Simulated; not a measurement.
# Vacancy hop by nudged elastic band: BaLi₂Si

Input:

```yaml
crystal:
  lattice:
    - [9.579302, 0.0, 0.0]
    - [0.0, 6.820705, 0.0]
    - [0.0, 0.0, 6.315467]
  atoms:
    - { symbol: Li, position: [7.524e-05, 0.252384, 0.59224701] }
    - { symbol: Li, position: [-0.00030344, 0.75277233, 0.60090426] }
    - { symbol: Li, position: [0.25010533, 0.24804236, 0.40387221] }
    - { symbol: Li, position: [0.2506706, 0.74790261, 0.40095882] }
    - { symbol: Si, position: [-0.00129423, 0.50236137, 0.29762182] }
    - { symbol: Si, position: [0.24887078, -0.00043419, 0.69520406] }
    - { symbol: Ba, position: [0.00035537, 0.00138786, 0.10179189] }
    - { symbol: Ba, position: [0.2514033, 0.49650498, 0.89588758] }
    - { symbol: Li, position: [0.50090469, 0.25277591, 0.60102747] }
    - { symbol: Li, position: [0.75206864, 0.24577127, 0.40140304] }
    - { symbol: Li, position: [0.75227264, 0.75054707, 0.40124051] }
    - { symbol: Si, position: [0.50162768, 0.49752814, 0.30783132] }
    - { symbol: Si, position: [0.74742042, 0.00436997, 0.70328645] }
    - { symbol: Ba, position: [0.50021097, 0.0035995, 0.09397018] }
    - { symbol: Ba, position: [0.74806512, 0.50439945, 0.8997828] }
kpoints:
  mp_grid: { grid: [2, 2, 2] }
magnetization:
  spin_polarized: false
scf:
  occupations: { method: fermi_dirac, width: 0.05 }
hamiltonian:
  pseudopotentials: { kind: paw }
  xc: pbe
basis:
  ecutwfc: 420
neb:
  images: 3
  relax_end_points: true
  climbing: true
  f_tol: 0.05
  max_iterations: 40
  order_check: false
  final_atoms:
    - { symbol: Li, position: [7.524e-05, 0.252384, 0.59224701] }
    - { symbol: Li, position: [-0.00030344, 0.75277233, 0.60090426] }
    - { symbol: Li, position: [0.25010533, 0.24804236, 0.40387221] }
    - { symbol: Li, position: [0.2506706, 0.74790261, 0.40095882] }
    - { symbol: Si, position: [-0.00129423, 0.50236137, 0.29762182] }
    - { symbol: Si, position: [0.24887078, -0.00043419, 0.69520406] }
    - { symbol: Ba, position: [0.00035537, 0.00138786, 0.10179189] }
    - { symbol: Ba, position: [0.2514033, 0.49650498, 0.89588758] }
    - { symbol: Li, position: [0.50090469, 0.25277591, 0.60102747] }
    - { symbol: Li, position: [0.75206864, 0.24577127, 0.40140304] }
    - { symbol: Li, position: [0.50366275, 0.74915884, 0.59531291] }
    - { symbol: Si, position: [0.50162768, 0.49752814, 0.30783132] }
    - { symbol: Si, position: [0.74742042, 0.00436997, 0.70328645] }
    - { symbol: Ba, position: [0.50021097, 0.0035995, 0.09397018] }
    - { symbol: Ba, position: [0.74806512, 0.50439945, 0.8997828] }
```

Run with:

```bash
dft run input.yaml --threads 4 --pin off --max-ram 8192MiB --backend cpu --events-out ev --progress --plain --runs-dir out
```

Origin of the cell: a database entry, scaled a little.

The cell is 2×1×1 cells of BaLi2Si with one Li taken out; atom 11 (Li) hops into the empty site, 2.68 Å away before the end points are relaxed. All atoms were shaken by about 0.02 Å first.

Output (shortened):

```
SCF iter   1: F=—  HF=-27776.756995 eV  Δρ=1.80e-3  dr2=4.75e-2  defer=3
SCF iter   2: F=—  HF=-27776.757414 eV  Δρ=1.08e-3  dr2=1.35e-2  defer=11
SCF iter   3: F=—  HF=-27776.757114 eV  Δρ=3.44e-4  dr2=1.81e-3  defer=11
[… 2 lines left out …]
SCF iter   6: F=—  HF=-27776.757080 eV  Δρ=9.67e-6  dr2=9.14e-7  defer=11
SCF iter   7: F=—  HF=-27776.757081 eV  Δρ=2.90e-6  dr2=1.06e-7  defer=11
SCF iter   8: F=-27776.757081 eV  HF=-27776.757081 eV  Δρ=1.06e-6  dr2=1.48e-8
NEB iter   1: max|band force component| = 5.093e-2 eV/Å  barrier→ = 0.0005 eV  barrier← = 0.0082 eV  CI = image 1  Δτ_max = 0.0938 Å  (46 SCF iters)
NEB iter   2: max|band force component| = 3.666e-2 eV/Å  barrier→ = 0.0000 eV  barrier← = 0.0077 eV  CI = image 1  Δτ_max = 0.0000 Å  (21 SCF iters)
--- NEB band (5 images, 2 band iterations, 67 SCF iterations, 162 more in tests of the images' electronic states and relaxations of end points) ---
  forward barrier  = 0.000019 eV
  backward barrier = 0.007677 eV
  lagrangian_above_aufbau_ev (what the smearing adds, to first order; not taken off the barriers): saddle image -0.020472 eV, end points -0.019855 and -0.022502 eV
  climbing image's point = of an order that was not read
  energies are F+E_penalty+E_count in eV, relative to image 0
  image     s (Å)  Δ vs image 0  max|band force component| (eV/Å)
      0    0.0000      0.000000                                 —
  *   1    0.1762      0.000019                          2.319e-2
      2    0.4839     -0.002565                          3.666e-2
      3    0.7917     -0.006746                          2.191e-2
      4    1.0993     -0.007657                                 —
```

The converged band:

| image | path over all atoms (Å) | ΔF (eV) | Li x | y | z (Å) |
| --- | --- | --- | --- | --- | --- |
| 0 | 0.00 | 0.000 | 6.68 | 4.99 | 2.78 |
| 1 | 0.18 | 0.000 | 6.54 | 5.03 | 2.85 |
| 2 | 0.48 | -0.003 | 6.30 | 5.07 | 2.97 |
| 3 | 0.79 | -0.007 | 6.05 | 5.11 | 3.11 |
| 4 | 1.10 | -0.008 | 5.80 | 5.14 | 3.25 |

Relaxed start, forces in eV/Å:

```xyz
15
Lattice="9.579 0.000 0.000 0.000 6.821 0.000 0.000 0.000 6.315" Properties=species:S:1:pos:R:3:forces:R:3 pbc="T T T" image=0
Li    0.001    1.488    3.762    0.000    0.001    0.000
Li    0.003    5.421    3.692    0.000   -0.006    0.001
Li    2.409    2.077    2.584    0.000   -0.003   -0.002
Li    2.914    4.994    2.786   -0.003    0.004    0.002
Si   -0.002    3.405    1.906    0.000    0.000    0.004
Si    2.254    0.140    4.414    0.004   -0.001   -0.004
Ba    0.001   -0.009    0.699    0.000    0.003   -0.001
Ba    2.409    3.430    5.706    0.002    0.001    0.001
Li    4.790    1.112    3.526    0.000    0.004    0.000
Li    7.171    2.074    2.581    0.000   -0.003   -0.003
Li    6.681    4.990    2.779    0.003    0.004    0.002
Si    4.791    3.268    1.827    0.000   -0.004   -0.001
Si    7.328    0.138    4.413   -0.004   -0.001   -0.003
Ba    4.791   -0.080    0.339    0.000   -0.001    0.004
Ba    7.170    3.429    5.701   -0.002    0.002    0.001
```

Highest image (1), forces in eV/Å:

```xyz
15
Lattice="9.579 0.000 0.000 0.000 6.821 0.000 0.000 0.000 6.315" Properties=species:S:1:pos:R:3:forces:R:3 pbc="T T T" image=1
Li   -0.027    1.483    3.784    0.006    0.002    0.000
Li   -0.057    5.409    3.707    0.004    0.003    0.002
Li    2.384    2.049    2.584   -0.003    0.005    0.005
Li    2.817    4.975    2.768   -0.012   -0.009    0.000
Si    0.016    3.391    1.925   -0.011    0.014   -0.003
Si    2.217    0.127    4.425    0.015   -0.007    0.005
Ba   -0.037   -0.014    0.720    0.010    0.009   -0.004
Ba    2.394    3.429    5.698    0.003   -0.004   -0.011
Li    4.765    1.117    3.547    0.006    0.007    0.001
Li    7.150    2.096    2.615   -0.007    0.008    0.015
Li    6.539    5.029    2.846   -0.003   -0.015    0.023
Si    4.750    3.265    1.847    0.009    0.001   -0.005
Si    7.293    0.151    4.441   -0.001   -0.008    0.000
Ba    4.750   -0.073    0.358   -0.003    0.000   -0.007
Ba    7.163    3.439    5.760   -0.011   -0.007   -0.021
```

Relaxed end, forces in eV/Å:

```xyz
15
Lattice="9.579 0.000 0.000 0.000 6.821 0.000 0.000 0.000 6.315" Properties=species:S:1:pos:R:3:forces:R:3 pbc="T T T" image=4
Li   -0.074    1.441    3.804    0.000    0.001    0.000
Li   -0.272    5.353    3.690   -0.001   -0.001    0.000
Li    2.334    1.954    2.570    0.000    0.001   -0.001
Li    2.483    4.859    2.665    0.000    0.002    0.001
Si    0.086    3.343    1.945    0.000    0.000    0.001
Si    2.196    0.051    4.431   -0.001    0.001    0.000
Ba   -0.112   -0.007    0.730    0.000   -0.002    0.000
Ba    2.371    3.427    5.637    0.000    0.001    0.001
Li    4.733    1.220    3.647   -0.001    0.000    0.001
Li    7.112    2.241    2.765    0.001    0.000   -0.001
Li    5.799    5.136    3.255    0.005   -0.002   -0.002
Si    4.630    3.247    1.882   -0.001    0.000    0.000
Si    7.190    0.166    4.501    0.002    0.002    0.001
Ba    4.687   -0.041    0.470   -0.001   -0.002   -0.001
Ba    7.163    3.477    5.950   -0.001   -0.001    0.000
```

Barrier of this path: 0.00 eV forwards, 0.01 eV backwards, after 2 band iterations.

Caveats: no moments, though an odd count or open d shells may carry them; the k mesh is coarse if the cell is a metal; a small cell with a neutral vacancy and no spin, whose shape can make like sites unlike; the cell is held at a rescaled volume, and strain moves barriers; the hop was drawn among near neighbours and need not be the easiest path; few images and a loose tolerance, and neither the top nor the ends were tested for their order; the end points came close together.

It ran for 78 s on 4 threads of Arm Neoverse V2, on a shared host, peak memory 1.5 GiB, from the program's own first density.
